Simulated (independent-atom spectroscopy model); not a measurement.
Electron backscattering and penetration of NbAlZn

Material: NbAlZn, density 6.731 g/cm³ (from a DFT-relaxed cell). Monte Carlo simulation with 6000 electron tracks, free-atom Dirac elastic cross sections and the Joy-Luo stopping power; no straggling, secondaries or channelling.

Beam tilt 30° from the normal.

```
beam (keV)  backscatter coefficient  mean exit energy / beam energy  depth holding 99 % of tracks (nm)  median deposition depth (nm)  radius holding 90 % of exits (nm)
         3                     0.35                            0.70                                 66                            19                                 35
         7                     0.36                            0.71                                240                            71                                130
        20                     0.37                            0.71                               1300                           390                                780
```

Run: 1.1 s of CPU time on 1 thread of Intel(R) Xeon(R) Processor @ 2.60GHz (shared host), peak memory 0.87 GiB.
